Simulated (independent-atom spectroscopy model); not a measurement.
**X-ray reflectivity of SiO₂ / Cu / SrTiO₃**

Simulated: specular X-ray reflectivity by Parratt recursion with Névot-Croce roughness and Henke factors; no beam divergence or background; θ is the grazing angle of incidence, not 2θ. Photon energy 8047.8 eV; layers from the top.

```tsv
layer	density (g/cm³)	thickness (nm)	roughness of its top (nm)
SiO₂	2.03	3.16	0.77
Cu	8.56	4.47	0.55
SrTiO₃	5.12	substrate	0.18
```

(θ (°), log₁₀ R): (0.100, -0.01), (0.150, -0.01), (0.200, -0.01), (0.250, -0.02), (0.300, -0.05), (0.350, -0.40), (0.400, -0.69), (0.450, -0.96), (0.500, -1.23), (0.550, -1.49), (0.600, -1.74), (0.650, -1.99), (0.700, -2.22), (0.750, -2.44), (0.800, -2.65), (0.850, -2.87), (0.900, -3.10), (0.950, -3.39), (1.000, -3.74), (1.050, -4.14), (1.100, -4.34), (1.150, -4.13), (1.200, -3.89), (1.250, -3.74), (1.300, -3.65), (1.350, -3.61), (1.400, -3.61), (1.450, -3.65), (1.500, -3.72), (1.550, -3.83), (1.600, -3.95), (1.650, -4.11), (1.700, -4.30), (1.750, -4.52), (1.800, -4.77), (1.850, -5.08), (1.900, -5.42), (1.950, -5.76), (2.000, -5.87), (2.050, -5.71)

The reflectivity stays below one half from 0.35° on. Away from its ends the grid shows 2 minima deeper than 0.02 in log₁₀ R, and log₁₀ R is -5.7 at 2.05°.
